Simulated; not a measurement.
CdIn$_{2}$O$_{4}$ (spinel, space group No. 227) under volume change, the unnamed program at the PBE level (PAW), shape and atoms relaxed at each volume.

```json
[
 {"V (Å³/atom)": "13.138", "E − E(relaxed) (meV/atom)": "…", "P (GPa)": "…", "gap on the k-mesh (eV)": "…"},
 {"V (Å³/atom)": "13.571", "E − E(relaxed) (meV/atom)": "23.0", "P (GPa)": "9.03", "gap on the k-mesh (eV)": "1.17"},
 {"V (Å³/atom)": "14.004", "E − E(relaxed) (meV/atom)": "5.4", "P (GPa)": "4.12", "gap on the k-mesh (eV)": "1.04"},
 {"V (Å³/atom)": "14.437", "E − E(relaxed) (meV/atom)": "0.0", "P (GPa)": "0.01", "gap on the k-mesh (eV)": "0.92"},
 {"V (Å³/atom)": "14.871", "E − E(relaxed) (meV/atom)": "4.8", "P (GPa)": "-3.44", "gap on the k-mesh (eV)": "0.80"},
 {"V (Å³/atom)": "15.304", "E − E(relaxed) (meV/atom)": "18.1", "P (GPa)": "-6.37", "gap on the k-mesh (eV)": "0.69"},
 {"V (Å³/atom)": "15.737", "E − E(relaxed) (meV/atom)": "…", "P (GPa)": "…", "gap on the k-mesh (eV)": "…"}
]
```

Q: What belongs in the gaps?

A: 
- 13.138, E − E(relaxed) (meV/atom): 55.1
- 13.138, P (GPa): 14.86
- 13.138, gap on the k-mesh (eV): 1.30
- 15.737, E − E(relaxed) (meV/atom): 38.8
- 15.737, P (GPa): -8.82
- 15.737, gap on the k-mesh (eV): 0.58

Q: What does a third-order Birch–Murnaghan fit give for V₀, B₀ and B′?

A: V₀ = 14.44 Å³/atom, B₀ = 126 GPa, B′ = 4.8.

Q: How does the gap respond to pressure near equilibrium?

A: dE_g/d ln V ≈ -4.0 eV, so dE_g/dP = −(dE_g/d ln V)/B₀ ≈ 32 meV/GPa (for the gap sampled on this mesh).

Space group Fd-3m (spinel). Symmetry was held in the PBE relaxation. Scalar-relativistic: spin–orbit coupling is off unless named, which matters more the heavier the elements.

Potentials: the later of the program's two PAW sets.
